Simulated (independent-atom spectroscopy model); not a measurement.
Calculated for a thin film: kinematic factor at the mean atomic weight, Rutherford cross section in the laboratory frame with L'Ecuyer screening, area = atoms × cross section. Energy loss, isotope splitting and nuclear resonances are left out, resolution is ideal, and atoms about as light as the ion give no peak. Conditions: 1.5 MeV ⁴He ions, scattering angle 120°.

Problem. Which composition gives this spectrum?

| energy (keV) | relative intensity |
| --- | --- |
| 975 | 12.5 |
| 1209 | 100.0 |
| 1318 | 93.2 |

In this model the signal per atom, relative to the largest, is 0.115 for the peak at 975, 0.402 for the peak at 1209, 1.00 for the peak at 1318.

A. Nb₆Fe₁₆Si₇
B. NbFeSi
C. Nb₄Fe₃Si₅
D. Nb₄FeSi

Solution. A. Assignments: 975 Si, 1209 Fe, 1318 Nb. Intensity over signal per atom gives Si 12.5/0.115 ≈ 110, Fe 100.0/0.402 ≈ 250, Nb 93.2/1.00 ≈ 93, in the ratio 7 : 16 : 6.
